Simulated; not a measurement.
ZrSi: a jump of Ge

Computed with DFT PBE, scalar-relativistic, plane waves, PAW. Run with 420 eV cutoff, 3×3×3 k-mesh, Gaussian smearing of 0.10 eV, no spin polarisation.

Host crystal, relaxed:

```cif
data_structure
_symmetry_space_group_name_H-M 'P 1'
_symmetry_Int_Tables_number 1
_cell_length_a 5.3258
_cell_length_b 5.3258
_cell_length_c 3.7701
_cell_angle_alpha 90.000
_cell_angle_beta 90.000
_cell_angle_gamma 138.525
_cell_volume 70.82
loop_
_atom_site_label
_atom_site_type_symbol
_atom_site_fract_x
_atom_site_fract_y
_atom_site_fract_z
_atom_site_occupancy
Zr1 Zr 0.35487 0.64513 0.75000 1
Zr2 Zr 0.64513 0.35487 0.25000 1
Si1 Si 0.07859 0.92141 0.75000 1
Si2 Si 0.92141 0.07859 0.25000 1
```

In a supercell of 24 host sites, Ge trades places with a neighbouring Zr vacancy, moving 2.58 Å between the relaxed ends. Climbing-image nudged elastic band at fixed cell with images 0 (start) to 6 (end), the path measured over all atoms, converged to 0.05 eV/Å; the order of the saddle wasn't checked, and the small cell leaves errors of about a tenth of an eV.

Supercell rows in host cell vectors: 1 2 0; -2 -1 0; 0 0 2. Ge was set at (0.355, 0.645, 0.750) of the host cell.

At the relaxed start Ge has 1 Si at 2.46 Å, 1 Si at 2.71 Å, 1 Si at 2.79 Å, 1 Si at 2.97 Å, 1 Si at 3.00 Å, 1 Zr at 3.01 Å.

How high is the barrier, and where does the atom pass?

0.17 eV at image 3, where Ge has 2 Si at 2.40 Å, 2 Zr at 3.07 Å, 2 Zr at 3.08 Å.

Time and hardware: a run of the PBE path search behind this (23 atoms in its input) took 6.5 min on 4 threads of Intel Xeon 6975P-C (Granite Rapids), with a peak memory of 3.7 GiB. The command was `dft run input.yaml --threads 4 --pin off --max-ram 8192MiB --backend cpu --events-out ev --progress --plain --runs-dir out`. The machine was shared with other jobs. The program was a development build.
